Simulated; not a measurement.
Question: ZnS in space group R3m (No. 160; Pearson symbol hR6) is relaxed with plane-wave PAW LDA. What lattice parameters of the conventional cell result?

Answer: a = 3.740 Å, c = 27.603 Å.

Question: Give the free coordinates with the occupied sites.

Answer: In one choice of origin and axes:

```json
[
 {"atom": "Zn", "site": "3a", "symmetry": "3m", "x": "0.0000", "y": "0.0000", "z": "0.0000"},
 {"atom": "Zn", "site": "3a", "symmetry": "3m", "x": "0.0000", "y": "0.0000", "z": "0.2223"},
 {"atom": "Zn", "site": "3a", "symmetry": "3m", "x": "0.0000", "y": "0.0000", "z": "0.4446"},
 {"atom": "S", "site": "3a", "symmetry": "3m", "x": "0.0000", "y": "0.0000", "z": "0.0832"},
 {"atom": "S", "site": "3a", "symmetry": "3m", "x": "0.0000", "y": "0.0000", "z": "0.5278"},
 {"atom": "S", "site": "3a", "symmetry": "3m", "x": "0.0000", "y": "0.0000", "z": "0.3054"}
]
```

Question: Is it a metal or does it have a gap at this level?

Answer: A gap of 2.17 eV, direct.

The workflow started from a Materials Project entry (that database holds measured and hypothetical structures alike); the Crystallography Open Database files this formula in space group No. 160, but the cells were not matched. It is not the phase usual at ambient conditions (space group No. 186, 216). The cell was relaxed with LDA under the symmetry of its start; of distortions, only those at the zone centre were tested.

Potentials: the later of the program's two PAW sets.
